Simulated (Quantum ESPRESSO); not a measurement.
## Ti4O6NF (input and log of a self-consistent run)

Simulated, not a measurement. The program is pw.x of Quantum ESPRESSO 7.5 (plane-wave density functional theory). The cell is made up: 12 atoms on a fluorite lattice, with randomly drawn elements, strain and displacements, not relaxed. PseudoDojo standard norm-conserving files (v0.5 for PBE, v0.4.1 for LDA and PBEsol) set the functional; there is no spin polarisation, spin-orbit coupling or dispersion term, and the masses in the input are unused placeholders.

Input:

```
&control calculation='scf', pseudo_dir='./dojo.nc.sr.pbe.v0_5.standard.upf', outdir='./o', disk_io='low', tprnfor=.true., tstress=.true. /
&system ibrav=0, nat=12, ntyp=4, nbnd=54, ecutwfc=105.61755193, nosym=.true., tot_charge=0,
 occupations='smearing', smearing='fd', degauss=0.0018374661
/
&electrons conv_thr=7.350e-09, electron_maxstep=60, /
ATOMIC_SPECIES
F 1.0 F.upf
N 1.0 N.upf
O 1.0 O.upf
Ti 1.0 Ti.upf
CELL_PARAMETERS angstrom
4.8871 0.0318 0.0433
0.0318 4.8781 0.0025
0.0433 0.0025 4.9281
ATOMIC_POSITIONS angstrom
Ti 0.005 0.0124 -0.003
Ti 0.0611 2.3978 2.4322
Ti 2.5431 0.0966 2.4687
Ti 2.4815 2.432 -0.0518
O 1.2573 1.2618 1.2679
N 1.2721 1.2263 3.721
F 1.2093 3.7063 1.2254
O 1.225 3.6711 3.7162
O 3.6925 1.2502 1.2438
O 3.7697 1.2895 3.7523
O 3.7413 3.69 1.2789
O 3.6447 3.7079 3.719
K_POINTS automatic
7 7 7 1 1 1
```

The log is shortened where brackets say so; the opening notice, blank lines, dates and the lines on written files are dropped, and the path of the files is cut. It prints rydbergs, bohrs and kilobars, and counts compression as positive stress. With no partly filled state, the Fermi energy that it prints is only some level between the filled and the empty states on the mesh, and need not lie in the true gap.

```
     Program PWSCF v.7.5
     Parallel version (MPI & OpenMP), running on       4 processor cores
     Number of MPI processes:                 4
     Threads/MPI process:                     1
     [start-up lines left out]
     bravais-lattice index     =            0
     lattice parameter (alat)  =       9.2358  a.u.
     unit-cell volume          =     792.7308 (a.u.)^3
     number of atoms/cell      =           12
     number of atomic types    =            4
     number of electrons       =        96.00
     number of Kohn-Sham states=           54
     kinetic-energy cutoff     =     105.6176  Ry
     charge density cutoff     =     422.4702  Ry
     scf convergence threshold =      7.3E-09
     mixing beta               =       0.7000
     number of iterations used =            8  plain     mixing
     Exchange-correlation= PBE
                           (   1   4   3   4   0   0   0)
     [axes and pseudopotential details left out]
   Cartesian axes
     site n.     atom                  positions (alat units)
         1        Ti     tau(   1) = (   0.0010230   0.0025371  -0.0006138  )
         2        Ti     tau(   2) = (   0.0125015   0.4906090   0.4976475  )
         3        Ti     tau(   3) = (   0.5203385   0.0197651   0.5051157  )
         4        Ti     tau(   4) = (   0.5077347   0.4976066  -0.0105987  )
         5        O      tau(   5) = (   0.2572536   0.2581743   0.2594224  )
         6        N      tau(   6) = (   0.2602818   0.2509107   0.7613462  )
         7        F      tau(   7) = (   0.2474324   0.7583385   0.2507266  )
         8        O      tau(   8) = (   0.2506448   0.7511363   0.7603641  )
         9        O      tau(   9) = (   0.7555149   0.2558009   0.2544914  )
        10        O      tau(  10) = (   0.7713106   0.2638420   0.7677505  )
        11        O      tau(  11) = (   0.7654998   0.7550034   0.2616731  )
        12        O      tau(  12) = (   0.7457346   0.7586659   0.7609370  )
     number of k points=   172  Fermi-Dirac smearing, width (Ry)=  0.0018
     Number of k-points >= 100: set verbosity='high' to print them.
     Dense  grid:   116221 G-vectors     FFT dimensions: (  64,  64,  64)
     Estimated max dynamical RAM per process >     696.82 MB
     Estimated total dynamical RAM >       2.64 GB
     Initial potential from superposition of free atoms
     starting charge      95.9936, renormalised to      96.0000
     Starting wfcs are   72 randomized atomic wfcs
     total cpu time spent up to now is       26.5 secs
     per-process dynamical memory:   631.7 Mb
     Self-consistent Calculation
     iteration #  1     ecut=   105.62 Ry     beta= 0.70
     Davidson diagonalization with overlap
     ethr =  1.00E-02,  avg # of iterations =  2.0
     total cpu time spent up to now is       74.7 secs
     total energy              =    -740.78425485 Ry
     estimated scf accuracy    <       6.44618093 Ry
     iteration #  2     ecut=   105.62 Ry     beta= 0.70
     Davidson diagonalization with overlap
     ethr =  6.71E-03,  avg # of iterations =  9.3
     total cpu time spent up to now is      185.3 secs
     total energy              =    -731.98055283 Ry
     estimated scf accuracy    <      97.96250671 Ry
     iteration #  3     ecut=   105.62 Ry     beta= 0.70
     Davidson diagonalization with overlap
     ethr =  6.71E-03,  avg # of iterations =  6.8
     total cpu time spent up to now is      277.7 secs
     total energy              =    -744.46992126 Ry
     estimated scf accuracy    <       1.25073771 Ry
     iteration #  4     ecut=   105.62 Ry     beta= 0.70
     Davidson diagonalization with overlap
     ethr =  1.30E-03,  avg # of iterations =  5.3
     total cpu time spent up to now is      336.7 secs
     total energy              =    -744.54055531 Ry
     estimated scf accuracy    <       1.15398004 Ry
     iteration #  5     ecut=   105.62 Ry     beta= 0.70
     Davidson diagonalization with overlap
     ethr =  1.20E-03,  avg # of iterations =  2.0
     total cpu time spent up to now is      388.7 secs
     total energy              =    -744.33481392 Ry
     estimated scf accuracy    <       0.81700487 Ry
     [iterations 6 to 17 left out]
     iteration # 18     ecut=   105.62 Ry     beta= 0.70
     Davidson diagonalization with overlap
     ethr =  3.82E-09,  avg # of iterations =  5.5
     total cpu time spent up to now is     1300.9 secs
     total energy              =    -744.42802314 Ry
     estimated scf accuracy    <       0.00000030 Ry
     iteration # 19     ecut=   105.62 Ry     beta= 0.70
     Davidson diagonalization with overlap
     ethr =  3.10E-10,  avg # of iterations =  5.8
     total cpu time spent up to now is     1382.6 secs
     total energy              =    -744.42802323 Ry
     estimated scf accuracy    <       0.00000006 Ry
     iteration # 20     ecut=   105.62 Ry     beta= 0.70
     Davidson diagonalization with overlap
     ethr =  6.26E-11,  avg # of iterations =  5.2
     total cpu time spent up to now is     1449.7 secs
     total energy              =    -744.42802324 Ry
     estimated scf accuracy    <       0.00000001 Ry
     iteration # 21     ecut=   105.62 Ry     beta= 0.70
     Davidson diagonalization with overlap
     ethr =  1.50E-11,  avg # of iterations =  6.5
     total cpu time spent up to now is     1537.4 secs
     total energy              =    -744.42802324 Ry
     estimated scf accuracy    <       0.00000001 Ry
     iteration # 22     ecut=   105.62 Ry     beta= 0.70
     Davidson diagonalization with overlap
     ethr =  1.45E-11,  avg # of iterations =  2.0
     total cpu time spent up to now is     1589.8 secs
     End of self-consistent calculation
     Number of k-points >= 100: set verbosity='high' to print the bands.
     the Fermi energy is    12.1455 ev
!    total energy              =    -744.42802324 Ry
     estimated scf accuracy    <          4.6E-09 Ry
     smearing contrib. (-TS)   =      -0.00000000 Ry
     internal energy E=F+TS    =    -744.42802324 Ry
     The total energy is F=E-TS. E is the sum of the following terms:
     one-electron contribution =    -196.35664859 Ry
     hartree contribution      =     150.79287846 Ry
     xc contribution           =    -136.94116875 Ry
     ewald contribution        =    -561.92308435 Ry
     convergence has been achieved in  22 iterations
     Forces acting on atoms (cartesian axes, Ry/au):
     atom    1 type  4   force =    -0.01442219    0.04996823   -0.08288690
     atom    2 type  4   force =    -0.00876015   -0.04759301    0.07927986
     atom    3 type  4   force =     0.01398451    0.04988526    0.07732237
     atom    4 type  4   force =     0.00376560   -0.04563863   -0.08273315
     atom    5 type  3   force =    -0.00930710    0.00219294   -0.00345976
     atom    6 type  2   force =     0.03113298    0.00213999    0.00661133
     atom    7 type  1   force =     0.03536137    0.00042004    0.00963433
     atom    8 type  3   force =    -0.01166805   -0.01145358   -0.00621895
     atom    9 type  3   force =    -0.00825420   -0.00186601    0.01622766
     atom   10 type  3   force =    -0.01484974   -0.00937418   -0.02460189
     atom   11 type  3   force =    -0.01505481   -0.00214807   -0.00208955
     atom   12 type  3   force =    -0.00192821    0.01346700    0.01291466
     Total force =     0.201031     Total SCF correction =     0.000194
     Computing stress (Cartesian axis) and pressure
          total   stress  (Ry/bohr**3)                   (kbar)     P=      -51.51
  -0.00027348  -0.00005377  -0.00005230          -40.23       -7.91       -7.69
  -0.00005377  -0.00023570  -0.00006348           -7.91      -34.67       -9.34
  -0.00005230  -0.00006348  -0.00054128           -7.69       -9.34      -79.63
     init_run     :     25.32s CPU     26.38s WALL (       1 calls)
     electrons    :   1558.51s CPU   1563.38s WALL (       1 calls)
     forces       :      9.08s CPU      9.12s WALL (       1 calls)
     stress       :     25.81s CPU     26.47s WALL (       1 calls)
     [timing details left out]
     PWSCF        :  26m59.01s CPU  27m 5.76s WALL
     JOB DONE.
```

In other units: free energy -10128.459 eV for the cell, pressure -5.15 GPa, largest force component 2.131 eV/Å. This run is the check on a run of the same cell at 1143 eV and a 5 x 5 x 5 mesh: rerunning at 1437 eV and a 7 x 7 x 7 mesh moved values by no more than 0.002 eV in energy, 0.05 GPa in stress and 0.005 eV/Å in force.